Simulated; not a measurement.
# Formation energy of ThIn2 in the MoSi2-type structure

Level of theory: DFT, PBEsol, scalar-relativistic, no spin polarisation; plane waves to 420 eV with PAW datasets, Γ-centred 12×12×12 mesh, 0.05 eV Gaussian smearing; PAW files: the program's generated set soft_2.

The start was a prototype's sites filled with these elements, not a measured cell.

Symmetry: I4/mmm, No. 139, tetragonal system. The conventional cell has a = 3.646 Å, b = 3.646 Å, c = 11.909 Å, α = 90.00°, β = 90.00°, γ = 90.00°. Th (site symmetry 4/mmm) is surrounded by 10 In at 3.36 to 3.80 Å and 4 Th at 3.65 Å. In (site symmetry 4mm) has 4 In at 3.06 Å and 4 Th at 3.36 Å as nearest neighbours. (Shells end 15 % past the nearest neighbour.)

The elements were computed in their standard states with the same datasets, cutoff and functional (metals past bismuth relaxed, though not below 94.5 % of their measured volumes, the rest of the way estimated from pressure and bulk modulus). Absolute energies hang on the potentials; compare differences alone.

Energy of the relaxed cell (3 atoms, smearing extrapolated to zero): -24107.545 eV. Elements, in eV/atom: Th -13056.138, In -5525.408.

**Question.** What is the formation energy?

**Answer.** [-24107.545 − (1 × -13056.138 + 2 × -5525.408)] / 3 = -0.20 eV/atom, or -19 kJ per mole of atoms.

The value is for 0 K, without zero-point energy. A negative value shows stability against the elements alone, not against other compounds or structures.

Spin–orbit coupling, which matters for such heavy elements, is left out.

Wall time of the runs with 3 atoms in the input, where recorded: PBEsol fixed-volume relaxation (4 runs), 13 to 21 s each; PBEsol single point, 29 s. They ran on 4 threads (processor not recorded). The times give a sense of scale, and aren't a controlled comparison. The program was a development build.
